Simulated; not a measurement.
Monolayer FSi (capped honeycomb (chair)-type, P-3m1 in the vacuum cell, 4 atoms) under equal strain ε along x and y, atoms relaxed, PBE (plane waves, PAW). Strained layers keep the 4-atom cell and its symmetry, so the chair's own buckling height relaxes but rippling over a larger cell is not allowed; words on stability below refer to the unstrained layer.

| ε (%) | tension xx (N/m) | gap on the k-mesh (eV) |
|---|---|---|
| -4 | ? | ? |
| -2 | -1.36 | 0.57 |
| 0 | 0.00 | 0.68 |
| 2 | 1.14 | 0.73 |
| 4 | 2.07 | 0.71 |

**Question.** Fit the shown tensions and predict the withheld one.

**Answer.** A parabola gives σ = 0.00 + 62.5ε + (-269)ε² N/m, whose slope estimates C11 + C12. At ε = -0.04 that is -2.93 N/m. The run itself gave -2.93 N/m.

**Question.** Do the same for the gap, with a straight line.

**Answer.** E_g = 0.65 + (2.35)ε eV gives 0.56 eV. The run gave 0.38 eV, so a line does not hold over the range.

The layer was typed in or built on a layer type; whether it exists free-standing was not checked. The PBE relaxation kept the symmetry of its start; whether a distortion lowers the energy is not shown.

Potentials: the later of the program's two PAW sets.
